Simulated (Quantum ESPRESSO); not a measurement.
```
CELL_PARAMETERS angstrom
      3.49193     0.00000     0.00000
     -1.74596     3.02410     0.00000
      0.00000     0.00000    16.60000
ATOMIC_POSITIONS crystal
  Mo 0.00000 0.00000 0.00000
  Te 0.66667 0.33333 0.10855
  Te 0.66667 0.33333 0.89145
```

The layer was cut from Materials Project entry mp-602 and relaxed with PBEsol in a cell 16.6 Å high, with the Coulomb interaction truncated along z.

Question: What does PBE (stringent potentials; Quantum ESPRESSO, PseudoDojo norm-conserving, 107 Ry, scalar-relativistic) give for the electronic structure near the Fermi level?

Answer: The PBE gap is direct, 1.20 eV at K. The valence-band maximum lies 4.78 eV below the vacuum level. Spin-orbit coupling is left out, which matters for elements this heavy: edges can move by tenths of an eV.
